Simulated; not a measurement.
ZnInGaO₄:
```
ZnInGaO4
1.0
    1.65755     0.95699     8.58412
   -1.65755     0.95699     8.58412
    0.00000    -1.91397     8.58412
Zn In Ga O
1 1 1 4
Cartesian
  0.00000   0.00000   5.63178
  0.00000   0.00000   0.07588
  0.00000   0.00000  20.27050
  0.00000   0.00000   7.59975
  0.00000   0.00000  18.31601
  0.00000   0.00000   3.12031
  0.00000   0.00000  22.24289
```

Relaxed with PBEsol. Special points in fractions of this cell's reciprocal vectors: Γ (0.000, 0.000, 0.000); T (0.500, 0.500, 0.500); H2 (0.825, 0.175, 0.500); H0 (0.500, -0.175, 0.175); L (0.500, 0.000, 0.000); S0 (0.337, -0.337, 0.000); S2 (0.663, 0.000, 0.337); F (0.500, 0.000, 0.500).

Q: List the band energies nearest the valence-band maximum at these points for PBEsol (plane waves, PAW).

A: In eV from the valence-band maximum; about four levels below and three above (degenerate sets whole), none deeper than 8.9 eV; points with the same levels are listed once.

```tsv
k	below	above
Γ	-0.80 -0.80 -0.57 0.00 0.00	1.17 4.36 4.97
T	-0.82 -0.82 0.00 0.00	2.59 2.90 5.23
H2	-1.58 -1.39 -0.72 -0.39	6.45 7.58 8.02
L	-1.19 -1.16 -0.53 -0.29	5.19 5.95 6.54
S0	-1.58 -1.38 -0.72 -0.39	6.45 7.58 8.04
F	-1.35 -1.18 -0.84 -0.47	5.31 5.80 6.51
```

Space group R3m. Symmetry was held in the PBEsol relaxation. Scalar-relativistic: spin–orbit coupling is off unless named, which matters more the heavier the elements.

Potentials: the earlier of the program's two PAW sets. The files were generated under PBE; for other functionals the program regenerates the frozen cores, and for LDA and PBEsol the local potential too.
